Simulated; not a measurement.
Given:

ZnSnP2:
```
CELL_PARAMETERS angstrom
     -2.85119     2.85119     5.71794
      2.85119    -2.85119     5.71794
      2.85119     2.85119    -5.71794
ATOMIC_POSITIONS crystal
  Zn 0.75000 0.25000 0.50000
  Zn 0.00000 0.00000 0.00000
  Sn 0.25000 0.75000 0.50000
  Sn 0.50000 0.50000 0.00000
  P  0.37500 0.35279 0.47779
  P  0.64721 0.12500 0.02221
  P  0.87500 0.89721 0.52221
  P  0.10279 0.62500 0.97779
```

This is the PBE-relaxed structure.

Task: All from PBE in a plane-wave PAW code, unless another level is named. Estimate the HSE06 gap on the PBE cell.

Result: 1.50 eV.

Task: Next, the band gap?

Result: 0.68 eV (direct).

Task: Predict the electron effective mass.

Result: 0.058, 0.058, 0.061 mₑ (principal values).

Task: What about the valence-band maximum?

Result: at Γ.

Space group I-42d (chalcopyrite). The PBE relaxation kept the symmetry of its start. Scalar-relativistic: spin–orbit coupling is off unless named, which matters more the heavier the elements.

Potentials: the later of the program's two PAW sets.
